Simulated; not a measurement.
# Property card for La₂O₃

La₂O₃:
```xyz
40
Lattice="-5.6893 5.6893 5.6893 5.6893 -5.6893 5.6893 5.6893 5.6893 -5.6893" Properties=species:S:1:pos:R:3 pbc="T T T"
La     0.0000     2.8447     5.3603
La     5.6893     2.8447     0.3290
La     0.0000     8.5340     0.3290
La     5.6893    -2.8447     5.3603
La     5.3603     0.0000     2.8447
La     0.3290     5.6893     2.8447
La     0.3290     0.0000     8.5340
La     5.3603     5.6893    -2.8447
La     2.8447     5.3603     0.0000
La     2.8447     0.3290     5.6893
La     8.5340     0.3290     0.0000
La    -2.8447     5.3603     5.6893
La    -2.8447     2.8447     2.8447
La     2.8447     2.8447     2.8447
La     2.8447     2.8447    -2.8447
La     2.8447    -2.8447     2.8447
O      1.6845    -1.3821     6.9493
O      4.0048     7.0714    -1.2599
O      4.0048     1.3821     1.2599
O      1.6845     4.3072     4.4294
O      1.6845     1.3821    -1.2599
O      4.0048     4.3072     6.9493
O      4.0048    -1.3821     4.4294
O      1.6845     7.0714     1.2599
O      6.9493     1.6845    -1.3821
O     -1.2599     4.0048     7.0714
O      1.2599     4.0048     1.3821
O      4.4294     1.6845     4.3072
O     -1.2599     1.6845     1.3821
O      6.9493     4.0048     4.3072
O      4.4294     4.0048    -1.3821
O      1.2599     1.6845     7.0714
O     -1.3821     6.9493     1.6845
O      7.0714    -1.2599     4.0048
O      1.3821     1.2599     4.0048
O      4.3072     4.4294     1.6845
O      1.3821    -1.2599     1.6845
O      4.3072     6.9493     4.0048
O     -1.3821     4.4294     4.0048
O      7.0714     1.2599     1.6845
```

Space group Ia-3 (No. 206), bixbyite; conventional cell a = b = c = 11.3786 Å, α = β = γ = 90.00°.

Method: plane-wave PAW r²SCAN. The cell and atoms are relaxed at this level. Other levels are named where they apply.

### Cell and energy

| Item | Value |
|---|---|
| Volume per atom | 18.42 Å³ |
| Density | 5.88 g/cm³ |
| Formation energy from the elements (no fitted shifts) | -352 kJ/mol of atoms |

### Electronic structure

| Item | Result |
|---|---|
| Band gap | 3.88 eV (indirect) |
| Valence-band maximum | at H |
| Conduction-band minimum | at Γ |
| Smallest direct gap on the standard path | 4.05 eV |
| Electron effective mass | 0.68 mₑ (isotropic) |
| Hole effective mass | 1.8 mₑ (isotropic) |
| HSE06 gap on the r²SCAN cell | 4.93 eV |

### Mechanics

| Property | Value |
|---|---|
| Bulk modulus (Birch–Murnaghan fit) | 117 GPa |
| Pressure derivative B′ | 4.7 |

### Charges

| Item | Value |
|---|---|
| Bader charges | La +2.10 to +2.11, O -1.40 e |

The workflow started from a Materials Project entry (that database holds measured and hypothetical structures alike); the Crystallography Open Database files this formula in space group No. 206, but the cells were not matched. It is not the phase usual at ambient conditions (space group No. 164). The r²SCAN relaxation kept the symmetry of its start; its stability against distortions is not shown here. The references are the lowest solids computed at this level, not always the standard phases (solids in place of the gases). Spin–orbit coupling is left out wherever it is not named.

Potentials: the earlier of the program's two PAW sets. The files were generated under PBE; for other functionals the program regenerates the frozen cores, and for LDA and PBEsol the local potential too.
